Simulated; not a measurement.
SnC2:
```
SnC2
1.0
    5.03484     0.00000     0.00000
    0.00000     5.03484     0.00000
    0.00000     0.00000    29.00000
Sn C
2 4
Direct
  0.00000   0.00000   0.50000
  0.50000   0.50000   0.50000
  0.09386   0.59386   0.52378
  0.90614   0.40614   0.52378
  0.59386   0.90614   0.47622
  0.40614   0.09386   0.47622
```
Free-standing layer in the xy plane with vacuum along z and no interaction between images.

Relaxed with PBE.

**Question.** All from PBE in a plane-wave PAW code, unless another level is named. Give the electron effective mass, in the valley on the M–Γ line, 48 % of the way from M.

**Answer.** 0.60 mₑ.

**Question.** Next, the hole effective mass, in the valley at Γ?

**Answer.** 0.43 mₑ.

**Question.** What about the electron effective mass with spin–orbit coupling, in the valley on the M–Γ line, 48 % of the way from M?

**Answer.** 0.73 mₑ.

**Question.** And the electron affinity (Kohn–Sham)?

**Answer.** 3.35 eV.

Space group P-42_1m (buckled pentagonal (penta-graphene)-type). The layer was typed in or built on a layer type; whether it exists free-standing was not checked. The PBE relaxation kept the symmetry of its start; whether a distortion lowers the energy is not shown. Scalar-relativistic: spin–orbit coupling is off unless named, which matters more the heavier the elements.

Potentials: the later of the program's two PAW sets.

Edges and masses are those of Kohn–Sham bands, whose gap is no quasiparticle gap. The electron masses are averages over the in-plane directions, along which they differ. Spin–orbit coupling splits the electron valley into two bands, and the mass given with it is that of the lower one; the upper one is lighter.
